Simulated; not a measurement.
# GeRh2, vacancy hop by nudged elastic band

The command:

```bash
dft run input.yaml --threads 4 --pin off --max-ram 8192MiB --backend cpu --events-out ev --progress --plain --runs-dir out
```

The input file (plane waves):

```yaml
crystal:
  lattice:
    - [7.567612, 0.0, 0.0]
    - [0.0, 5.438284, 0.0]
    - [0.0, 0.0, 7.997476]
  atoms:
    - { symbol: Ge, position: [0.60396658, 0.71452391, 0.12506266] }
    - { symbol: Ge, position: [0.39038239, 0.28076606, 0.37589725] }
    - { symbol: Ge, position: [0.10850302, 0.78518204, 0.37020001] }
    - { symbol: Ge, position: [0.8958277, 0.21345591, 0.1298263] }
    - { symbol: Rh, position: [0.20537247, 0.03226642, 0.12599144] }
    - { symbol: Rh, position: [0.79160226, 0.96930504, 0.37578843] }
    - { symbol: Rh, position: [0.69801998, 0.46966992, 0.37432407] }
    - { symbol: Rh, position: [0.29395038, 0.53474982, 0.1285654] }
    - { symbol: Rh, position: [0.57298364, 0.16896594, 0.12966826] }
    - { symbol: Rh, position: [0.4248522, 0.84047803, 0.37834544] }
    - { symbol: Rh, position: [0.06864132, 0.33505015, 0.37451153] }
    - { symbol: Rh, position: [0.92719227, 0.66526696, 0.12577406] }
    - { symbol: Ge, position: [0.39721608, 0.28658913, 0.87110112] }
    - { symbol: Ge, position: [0.10635417, 0.79139776, 0.87307951] }
    - { symbol: Ge, position: [0.90007944, 0.2057126, 0.62552987] }
    - { symbol: Rh, position: [0.20554743, 0.03461076, 0.62429687] }
    - { symbol: Rh, position: [0.79418826, 0.97168937, 0.87342019] }
    - { symbol: Rh, position: [0.71178347, 0.46799301, 0.88056127] }
    - { symbol: Rh, position: [0.29485633, 0.52852543, 0.62462367] }
    - { symbol: Rh, position: [0.56882886, 0.16545693, 0.62612383] }
    - { symbol: Rh, position: [0.43129476, 0.84413226, 0.87452232] }
    - { symbol: Rh, position: [0.06961679, 0.33988655, 0.8724637] }
    - { symbol: Rh, position: [0.92976116, 0.67069857, 0.62365868] }
kpoints:
  mp_grid: { grid: [2, 3, 2] }
magnetization:
  spin_polarized: false
scf:
  occupations: { method: gaussian, width: 0.1 }
hamiltonian:
  pseudopotentials: { kind: paw }
  xc: pbe
basis:
  ecutwfc: 420
neb:
  images: 3
  relax_end_points: true
  climbing: true
  f_tol: 0.05
  max_iterations: 40
  order_check: false
  final_atoms:
    - { symbol: Ge, position: [0.60396658, 0.71452391, 0.12506266] }
    - { symbol: Ge, position: [0.60315068, 0.71541154, 0.62576456] }
    - { symbol: Ge, position: [0.10850302, 0.78518204, 0.37020001] }
    - { symbol: Ge, position: [0.8958277, 0.21345591, 0.1298263] }
    - { symbol: Rh, position: [0.20537247, 0.03226642, 0.12599144] }
    - { symbol: Rh, position: [0.79160226, 0.96930504, 0.37578843] }
    - { symbol: Rh, position: [0.69801998, 0.46966992, 0.37432407] }
    - { symbol: Rh, position: [0.29395038, 0.53474982, 0.1285654] }
    - { symbol: Rh, position: [0.57298364, 0.16896594, 0.12966826] }
    - { symbol: Rh, position: [0.4248522, 0.84047803, 0.37834544] }
    - { symbol: Rh, position: [0.06864132, 0.33505015, 0.37451153] }
    - { symbol: Rh, position: [0.92719227, 0.66526696, 0.12577406] }
    - { symbol: Ge, position: [0.39721608, 0.28658913, 0.87110112] }
    - { symbol: Ge, position: [0.10635417, 0.79139776, 0.87307951] }
    - { symbol: Ge, position: [0.90007944, 0.2057126, 0.62552987] }
    - { symbol: Rh, position: [0.20554743, 0.03461076, 0.62429687] }
    - { symbol: Rh, position: [0.79418826, 0.97168937, 0.87342019] }
    - { symbol: Rh, position: [0.71178347, 0.46799301, 0.88056127] }
    - { symbol: Rh, position: [0.29485633, 0.52852543, 0.62462367] }
    - { symbol: Rh, position: [0.56882886, 0.16545693, 0.62612383] }
    - { symbol: Rh, position: [0.43129476, 0.84413226, 0.87452232] }
    - { symbol: Rh, position: [0.06961679, 0.33988655, 0.8724637] }
    - { symbol: Rh, position: [0.92976116, 0.67069857, 0.62365868] }
```

Origin of the cell: a database entry, scaled a little.

The cell is 1×1×2 cells of GeRh2 with one Ge taken out; atom 2 (Ge) hops into the empty site, 3.49 Å away before the end points are relaxed. All atoms were shaken by about 0.02 Å first.

Output (shortened):

```
SCF iter   1: F=—  HF=-132518.643279 eV  Δρ=7.84e-3  dr2=1.32e-1  defer=111
SCF iter   2: F=—  HF=-132518.648386 eV  Δρ=4.04e-3  dr2=4.11e-2  defer=112
SCF iter   3: F=—  HF=-132518.649661 eV  Δρ=5.79e-4  dr2=1.57e-3  defer=112
[… 2 lines left out …]
SCF iter   6: F=—  HF=-132518.650200 eV  Δρ=4.26e-5  dr2=1.06e-5  defer=112
SCF iter   7: F=—  HF=-132518.650200 eV  Δρ=1.05e-5  dr2=5.11e-7  defer=112
SCF iter   8: F=-132518.650200 eV  HF=-132518.650200 eV  Δρ=4.37e-6  dr2=7.68e-8
NEB iter   1: max|band force component| = 1.409e1 eV/Å  barrier→ = 7.5800 eV  barrier← = 7.5800 eV  Δτ_max = 0.2000 Å  (55 SCF iters)
NEB iter   2: max|band force component| = 3.952e0 eV/Å  barrier→ = 2.8778 eV  barrier← = 2.8778 eV  Δτ_max = 0.0934 Å  (32 SCF iters)
NEB iter   3: max|band force component| = 1.746e0 eV/Å  barrier→ = 2.2250 eV  barrier← = 2.2250 eV  Δτ_max = 0.1005 Å  (27 SCF iters)
NEB iter   4: max|band force component| = 3.852e-1 eV/Å  barrier→ = 1.9611 eV  barrier← = 1.9611 eV  CI = image 2  Δτ_max = 0.0438 Å  (27 SCF iters)
NEB iter   5: max|band force component| = 6.461e-2 eV/Å  barrier→ = 1.9219 eV  barrier← = 1.9219 eV  CI = image 2  Δτ_max = 0.0255 Å  (24 SCF iters)
NEB iter   6: max|band force component| = 5.770e-2 eV/Å  barrier→ = 1.9147 eV  barrier← = 1.9147 eV  CI = image 2  Δτ_max = 0.0137 Å  (22 SCF iters)
NEB iter   7: max|band force component| = 3.140e-2 eV/Å  barrier→ = 1.9132 eV  barrier← = 1.9132 eV  CI = image 2  Δτ_max = 0.0000 Å  (21 SCF iters)
--- NEB band (5 images, 7 band iterations, 208 SCF iterations, 83 more in tests of the images' electronic states and relaxations of end points) ---
  forward barrier  = 1.913197 eV
  backward barrier = 1.913213 eV
  lagrangian_above_aufbau_ev (what the smearing adds, to first order; not taken off the barriers): saddle image -0.037718 eV, end points -0.039187 and -0.039115 eV
  climbing image's point = of an order that was not read
  energies are F+E_penalty+E_count in eV, relative to image 0
  image     s (Å)  Δ vs image 0  max|band force component| (eV/Å)
      0    0.0000      0.000000                                 —
      1    0.9413      0.866573                          1.843e-2
  *   2    1.8825      1.913197                          3.140e-2
      3    2.8234      0.867115                          1.857e-2
      4    3.7643     -0.000016                                 —
```

The converged band:

```
image  path over all atoms (Å)  ΔF (eV)  Ge x     y  z (Å)
    0                     0.00    0.000  3.05  1.63   3.04
    1                     0.94    0.867  3.33  2.21   3.40
    2                     1.88    1.913  3.78  2.73   4.00
    3                     2.82    0.867  4.23  3.25   4.60
    4                     3.76    0.000  4.52  3.82   4.96
```

Highest image (2), forces in eV/Å:

```xyz
23
Lattice="7.568 0.000 0.000 0.000 5.438 0.000 0.000 0.000 7.997" Properties=species:S:1:pos:R:3:forces:R:3 pbc="T T T" image=2
Ge    4.565    3.817    1.079   -0.004    0.007   -0.006
Ge    3.783    2.727    4.002    0.000    0.000    0.000
Ge    0.787    4.305    3.026    0.002    0.001    0.000
Ge    6.832    1.066    1.022   -0.008    0.012    0.000
Rh    1.633    0.193    0.943    0.014   -0.002   -0.009
Rh    5.949    5.107    2.947   -0.008    0.003    0.001
Rh    5.713    2.365    2.886   -0.022   -0.009    0.031
Rh    2.283    2.877    1.011   -0.010   -0.005    0.002
Rh    4.294    0.895    1.041    0.012    0.004    0.000
Rh    3.162    4.853    3.014   -0.004    0.004    0.005
Rh    0.772    1.785    2.965    0.003   -0.012    0.004
Rh    7.121    3.595    0.985   -0.017   -0.011    0.009
Ge    3.001    1.637    6.924    0.004   -0.007    0.006
Ge    0.734    4.389    6.982    0.008   -0.012    0.000
Ge    6.779    1.149    4.977   -0.002   -0.001    0.001
Rh    1.617    0.348    5.056    0.008   -0.003   -0.001
Rh    5.933    5.262    7.061   -0.014    0.002    0.010
Rh    5.283    2.577    6.992    0.010    0.005   -0.002
Rh    1.853    3.089    5.117    0.022    0.009   -0.031
Rh    4.403    0.601    4.989    0.004   -0.004   -0.004
Rh    3.272    4.560    6.962   -0.012   -0.004    0.000
Rh    0.445    1.859    7.018    0.017    0.011   -0.009
Rh    6.793    3.669    5.038   -0.002    0.012   -0.004
```

Barrier of this path: 1.91 eV forwards, 1.91 eV backwards, after 7 band iterations.

Caveats: no moments, though an odd count or open d shells may carry them; the k mesh is coarse if the cell is a metal; a small cell with a neutral vacancy and no spin, whose shape can make like sites unlike; the cell is held at a rescaled volume, and strain moves barriers; the hop was drawn among near neighbours and need not be the easiest path; few images and a loose tolerance, and neither the top nor the ends were tested for their order.

It ran for 12 min on 4 threads of Arm Neoverse V1, with other jobs on the host, peak memory 2.9 GiB, from the program's own first density.
